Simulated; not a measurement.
## Property card for two-dimensional Ag

Ag:
```yaml
crystal:
  lattice:
    - [2.80650, 0.00000, 0.00000]
    - [-1.40325, 2.43050, 0.00000]
    - [0.00000, 0.00000, 31.00000]
  atoms:
    - { symbol: Ag, position: [0.33333, 0.66667, 0.46048] }
    - { symbol: Ag, position: [0.66667, 0.33333, 0.53952] }
```
Free-standing layer in the xy plane with vacuum along z and no interaction between images.

Method: r²SCAN+D4 in a plane-wave PAW code. Lattice and atoms are relaxed at this level; other levels are named.

**Structure**

```json
{
  "In-plane lattice": "a = 2.806 Å",
  "distance_between_the_outermost_nuclei": "2.45 Å"
}
```

**Electronic structure**

```json
{
  "electronic_character": "metallic",
  "work_function": "4.64 eV",
  "Gap with spin–orbit coupling": "none"
}
```

**Phonons**

```json
{
 "highest_zone_centre_frequency": "106 cm^-1",
 "Dynamical stability at Γ": "no clearly imaginary mode"
}
```

Space group P-3m1 (buckled honeycomb). The layer was typed in or built on a layer type; whether it exists free-standing was not checked. Symmetry was held in the r²SCAN+D4 relaxation. No spin polarisation was allowed. The pairwise dispersion correction was not fitted to metals. As this level gives no gap, phonon frequencies hold no LO–TO term and depend on the k-mesh and smearing (Fermi–Dirac, 0.1 eV here). Spin–orbit coupling is left out wherever it is not named.

Potentials: the later of the program's two PAW sets.
